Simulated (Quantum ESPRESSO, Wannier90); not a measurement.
## Tight-binding from DFT: Sr₂TiO₄ (I4/mmm)

```
begin unit_cell_cart
ang
    0.0000000000   -3.8962400000    0.0000000000
    3.8962400000    0.0000000000    0.0000000000
   -1.9481200000    1.9481200000    6.2971900000
end unit_cell_cart
begin atoms_frac
Sr  -0.3546500000 -0.3546500000  0.2907000000
Sr   0.3546500000  0.3546500000 -0.2907000000
Ti   0.0000000000  0.0000000000  0.0000000000
O   -0.1580200000 -0.1580200000 -0.3160400000
O    0.1580200000  0.1580200000  0.3160400000
O    0.5000000000  0.0000000000  0.0000000000
O    0.0000000000  0.5000000000  0.0000000000
end atoms_frac
```

Structure: Materials Project mp-5532, symmetrised, not relaxed again. COD (Crystallography Open Database) has an entry of this formula and space group (matched by these alone). Level: PBEsol, spinors with spin-orbit coupling; pw.x of Quantum ESPRESSO at 68 Ry with PseudoDojo potentials, 4×4×4 k-points, Wannier90. Density: 8×8×8 mesh, cold smearing 0.01 Ry.

A tight-binding model is made by disentanglement and projection with no localisation steps (num_iter = 0), so the 34 orbitals stay atom-like: hydrogen-like Ti: d; O: p, axes along x, y, z; frozen window up to 3.50 eV relative to the valence-band maximum. It follows pw.x to 3.0 meV rms for states up to 3.0 eV relative to the valence-band maximum. Matrix elements depend on this choice of orbitals and windows.

**Question.** What are the on-site energies relative to the valence-band maximum, and how fast do the hoppings decay?

**Answer.** 
| atom | orbitals | energy (eV) |
|---|---|---|
| Ti3 | dz2↑ dz2↓ | 4.34 |
| Ti3 | dxz↑ dxz↓ dyz↑ dyz↓ | 2.53 |
| Ti3 | dx2-y2↑ dx2-y2↓ | 4.27 |
| Ti3 | dxy↑ dxy↓ | 2.50 |
| O4 | pz↑ pz↓ | -0.93 |
| O4 | px↑ px↓ py↑ py↓ | -0.99 |
| O5 | pz↑ pz↓ | -0.93 |
| O5 | px↑ px↓ py↑ py↓ | -0.99 |
| O6 | pz↑ pz↓ py↑ py↓ | -1.55 |
| O6 | px↑ px↓ | -1.63 |
| O7 | pz↑ pz↓ px↑ px↓ | -1.55 |
| O7 | py↑ py↓ | -1.63 |

| distance of the centres (Å) | largest modulus (eV) |
|---|---|
| 1–2 | 2.2 |
| 2–3 | 2.2 |
| 3–4 | 0.14 |
| 4–5 | 0.12 |
| 5–6 | 0.077 |
| 6–7 | 0.015 |
